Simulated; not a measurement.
SnS:
```
CELL_PARAMETERS angstrom
     11.41142     0.00000     0.00000
      0.00000     3.95882     0.00000
      0.00000     0.00000     4.52686
ATOMIC_POSITIONS crystal
  Sn 0.62258 0.25000 0.36112
  Sn 0.37742 0.75000 0.63888
  Sn 0.87742 0.75000 0.86112
  Sn 0.12258 0.25000 0.13888
  S  0.34801 0.25000 0.01784
  S  0.65199 0.75000 0.98216
  S  0.15199 0.75000 0.51784
  S  0.84801 0.25000 0.48216
```

Relaxed with r²SCAN+D4. The unnamed program at the r²SCAN+D4 level (PAW) gives a gap of 1.20 eV.

Question: What gap does HSE06 give on the same cell (PAW)?

Answer: 1.39 eV, 0.19 eV more. The hybrid was solved on a coarser mesh and at special points; its gap is the smallest among all of these.

```
k  v1 r²SCAN+D4  c1 r²SCAN+D4    v1 HSE06    c1 HSE06
-  ------------  ------------  ----------  ----------
Γ         -0.37          1.40       -0.44        1.68
X         -0.56          2.77       -0.64        3.11
Z         -0.05          1.88       -0.04        2.13
U         -0.05          1.89  (withheld)  (withheld)
Y         -0.98          1.68  (withheld)  (withheld)
S         -1.19          1.92       -1.27        2.16
T         -1.31          3.12  (withheld)  (withheld)
R         -1.56          3.04  (withheld)  (withheld)
```

Question: Top valence (v1) and lowest conduction level (c1) in eV from each method's valence maximum (which need not be a listed point): supply the withheld HSE06 values.

Answer: 
- Y, v1 HSE06: -1.05
- Y, c1 HSE06: 1.90
- U, v1 HSE06: -0.05
- U, c1 HSE06: 2.15
- T, v1 HSE06: -1.46
- T, c1 HSE06: 3.47
- R, v1 HSE06: -1.72
- R, c1 HSE06: 3.34

Cost on shared cores: the r²SCAN+D4 run (SCF on a 3×7×6 mesh, then bands and DOS) very roughly 7 core-minutes, the HSE06 run (SCF on 2×4×4, then a few points) around 11 core-minutes (rough); the tasks are unlike.

Space group Pnma. The r²SCAN+D4 relaxation kept the symmetry of its start; of distortions, only those at the zone centre were tested. Scalar-relativistic: spin–orbit coupling is off unless named, which matters more the heavier the elements.

Potentials: the later of the program's two PAW sets.
